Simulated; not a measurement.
Input:

Input:
```yaml
crystal:
  lattice:
    - [3.8719000757, 0.0, 0.0]
    - [-1.9359500379, 3.3531638265, 0.0]
    - [0.0, 0.0, 7.0088634481]
  atoms:
    - { symbol: Sn, position: [0.0, 0.0, 0.0] }
    - { symbol: Se, position: [0.6666666667, 0.3333333333, 0.7724981073] }
    - { symbol: Se, position: [0.3333333333, 0.6666666667, 0.2275018927] }
kpoints:
  mp_grid: { grid: [8, 8, 4] }
  band_path:
    path:
      - [[0.0, 0.0, 0.0], [0.5, 0.0, 0.0], [0.3333333333, 0.3333333333, 0.0], [0.0, 0.0, 0.0], [0.0, 0.0, 0.5], [0.5, 0.0, 0.5], [0.3333333333, 0.3333333333, 0.5], [0.0, 0.0, 0.5]]  # Γ-M-K-Γ-A-L-H-A
      - [[0.5, 0.0, 0.5], [0.5, 0.0, 0.0]]  # L-M
      - [[0.3333333333, 0.3333333333, 0.5], [0.3333333333, 0.3333333333, 0.0]]  # H-K
      - [VBM, CBM]
    npoints: 12
basis: { xc_grid: 2 }
hamiltonian:
  xc: pbe
  pseudopotentials: { kind: paw }
scf:
  n_extra_bands: 8
  convergence: { dr2_threshold: 0.0000000001 }
  occupations: { method: fixed }
checkpoint: { write: static.run }
output:
  forces: true
  stress: true
  eigenvalues: true
  cutoff_correction: 700 eV
  dos:
    e_range: [-15.0, 12.0]
    de: 0.05
    nscf_kmesh: { grid: [13, 13, 6] }
    projected: { site_lists: { cell: [Se, Sn] } }
```

Output (shortened):

```
Pseudopotential: Sn, paw, valence charge 14
Pseudopotential: Se, paw, valence charge 16
Functional definition: PBE
Crystal: 3 atoms, lattice volume = 90.997 Å³
Basis set: ecut = 420 eV, 1787 PW (Γ), exchange–correlation on 54×54×96 points (8 copies of the dense FFT grid, shifted against one another)
Bands: 31, of which v1, the nominal top of the filled ones, is band 23 counted from 1 (22 counted from 0)
Symmetry: 12 space group operations
Space group: P-3m1 (ITA 164), of the structure as read, at distance tolerance 4.5e-5 Å
k-points: 35 of 256
SCF iter   1: F=—  HF=-16963.396643 eV  |F-HF|=—  |Δ(HF+E_count)|=         —  Δρ=1.45e-3  dr2=3.31e-3  ethr=1.77e-3  ⟨swp⟩=5.0  Hψ=3892  notcnv=0  defer=205
preconditioner: auto → Resta (q_TF=auto, 2.435 Å⁻¹)
SCF iter   2: F=—  HF=-16963.395631 eV  |F-HF|=—  |Δ(HF+E_count)|=   1.01e-3  Δρ=6.54e-4  dr2=2.25e-4  ethr=7.20e-6  ⟨swp⟩=3.1  Hψ=2246  notcnv=0  defer=210
SCF iter   3: F=—  HF=-16963.395775 eV  |F-HF|=—  |Δ(HF+E_count)|=   1.43e-4  Δρ=3.67e-4  dr2=5.83e-5  ethr=4.89e-7  ⟨swp⟩=2.4  Hψ=1769  notcnv=0  defer=210
SCF iter   4: F=—  HF=-16963.395838 eV  |F-HF|=—  |Δ(HF+E_count)|=   6.35e-5  Δρ=1.53e-4  dr2=1.33e-5  ethr=1.27e-7  ⟨swp⟩=2.9  Hψ=1823  notcnv=0  defer=156
SCF iter   5: F=—  HF=-16963.395851 eV  |F-HF|=—  |Δ(HF+E_count)|=   1.34e-5  Δρ=3.67e-5  dr2=1.02e-6  ethr=2.89e-8  ⟨swp⟩=2.0  Hψ=1783  notcnv=0  defer=119
SCF iter   6: F=—  HF=-16963.395856 eV  |F-HF|=—  |Δ(HF+E_count)|=   5.01e-6  Δρ=5.83e-6  dr2=4.50e-8  ethr=2.22e-9  ⟨swp⟩=2.0  Hψ=1258  notcnv=0  defer=108
SCF iter   7: F=—  HF=-16963.395857 eV  |F-HF|=—  |Δ(HF+E_count)|=   1.74e-7  Δρ=1.31e-6  dr2=1.83e-9  ethr=9.79e-11  ⟨swp⟩=2.4  Hψ=1320  notcnv=0  defer=109
SCF iter   8: F=—  HF=-16963.395857 eV  |F-HF|=—  |Δ(HF+E_count)|=   2.61e-9  Δρ=3.24e-7  dr2=1.23e-10  ethr=3.98e-12  ⟨swp⟩=2.0  Hψ=1784  notcnv=0  defer=109
SCF iter   9: F=-16963.395857 eV  HF=-16963.395857 eV  |F-HF|=7.28e-12  |Δ(HF+E_count)|=  2.18e-10  Δρ=5.89e-8  dr2=4.34e-12  ethr=1.00e-12  ⟨swp⟩=11.0  Hψ=6152  notcnv=0
SCF 1 converged in 9 iterations: F = -16963.395857 eV  dr2 = 4.34e-12
NSCF: frozen V_eff on 34 k-points
NSCF: frozen V_eff on 34 k-points
NSCF: frozen V_eff on 34 k-points
NSCF: frozen V_eff on 34 k-points
NSCF: frozen V_eff on 32 k-points
NSCF: frozen V_eff on 12 k-points
NSCF: frozen V_eff on 21 k-points
NSCF: frozen V_eff on 13 k-points
NSCF: frozen V_eff on 12 k-points
NSCF: frozen V_eff on 21 k-points
NSCF: frozen V_eff on 6 k-points
NSCF: frozen V_eff on 14 k-points
NSCF: frozen V_eff on 5 k-points
NSCF: frozen V_eff on 14 k-points
NSCF: frozen V_eff on 4 k-points
NSCF: frozen V_eff on 14 k-points
NSCF: frozen V_eff on 6 k-points
NSCF: frozen V_eff on 10 k-points
NSCF: frozen V_eff on 2 k-points
NSCF: frozen V_eff on 124 k-points
NSCF: frozen V_eff on 112 k-points
SCF converged after 9 iterations
Free energy (F): -16963.395857 eV
Harris-Foulkes:  -16963.395857 eV  (|F-HF|=7.28e-12)
Internal energy: -16963.395857 eV  (E = F + TS)
E sigma→0 (E₀):  -16963.395857 eV
Estimated correction to a cutoff of 700 eV: -0.002997 eV
Fermi energy:    5.871241 eV
--- Per-component energies (eV) ---
  E_band       = -952.136923
  E_kinetic    = 422.920580
  E_local      = -7051.420439  (includes V_loc(G=0)·N_el)
  E_nonlocal   = -1222.385075
  E_hartree    = 3556.861028
  E_xc         = -588.812268
  E_vxc        = -289.915291  (∫ρ·V_xc dr)
  E_paw        = -7963.797035  (= ΣΔE_a)
  E_vpaw       = 74.942521  (= ΣTr[D̂ρ^β])
  E_aug_tail   = -0.001201  (compensation charges beyond the density's cutoff)
  E_ewald      = -4116.761446
  E_smearing   =  0.000000  (= −TS)
  E_closure    = 0.000000  (closes the sum)
  Σ components = -16963.395857   (vs F -16963.395857, Δ=0.00e0)
  [band-id]    e_kinetic+e_local+e_nonlocal+2·e_hartree+e_vxc+e_vpaw+e_augmentation_tail = -952.136850   (vs E_band -952.136923, Δ=7.21e-5)
--- Forces (eV/Å), atoms counted from 1 ---
  atom   1  Sn     0.00000000     0.00000000     0.00000000
  atom   2  Se     0.00000000     0.00000000     0.00079686
  atom   3  Se     0.00000000     0.00000000    -0.00079686
  max |Σ_I F_I| component: 1.39e-17 eV/Å
--- Stress (GPa, compression-positive) ---
        0.007271       0.000000       0.000000
        0.000000       0.007271       0.000000
        0.000000       0.000000      -0.003014
  P = ⅓ Tr σ = 0.0038 GPa (0.038 kbar)
--- Band table (eV; the first three rows and the last of 35) ---
  k-point 0: bands = ["-40.7893", "-40.7893", "-40.7893", "-40.7893", "-40.7598", "-40.7598", "-40.7595", "-40.7595", "-40.7487", "-40.7485", "-15.2492", "-15.2492", "-15.2175", "-15.2081", "-15.2081", "-7.4873", "-6.1627", "0.1673", "5.3305", "5.3963", …
  k-point 1: bands = ["-40.7893", "-40.7893", "-40.7893", "-40.7893", "-40.7598", "-40.7598", "-40.7595", "-40.7595", "-40.7487", "-40.7485", "-15.2492", "-15.2492", "-15.2175", "-15.2081", "-15.2081", "-7.4664", "-6.2036", "0.3051", "4.7874", "5.3845", …
  k-point 2: bands = ["-40.7893", "-40.7893", "-40.7893", "-40.7893", "-40.7598", "-40.7598", "-40.7595", "-40.7595", "-40.7486", "-40.7486", "-15.2492", "-15.2492", "-15.2175", "-15.2081", "-15.2081", "-7.4443", "-6.2454", "0.4565", "4.3669", "5.3738", …
  k-point 34: bands = ["-40.7891", "-40.7891", "-40.7889", "-40.7889", "-40.7599", "-40.7598", "-40.7597", "-40.7596", "-40.7483", "-40.7483", "-15.2709", "-15.2494", "-15.2157", "-15.2032", "-15.1907", "-5.8197", "-5.6541", "-1.0926", "2.0496", "2.4263", …
```

Cost: around 50 core-seconds (rough) on shared cores.

The cell was relaxed with PBE under the symmetry of its start. The volume lies over 15 % above that of the usual cell of this phase: another minimum, or an error of the functional. A crystal of weakly bound layers computed without a dispersion correction: the cell and the soft elastic constants depend strongly on that. Scalar-relativistic: spin–orbit coupling is off unless named, which matters more the heavier the elements.

Potentials: the later of the program's two PAW sets.

The program is a plane-wave DFT code.
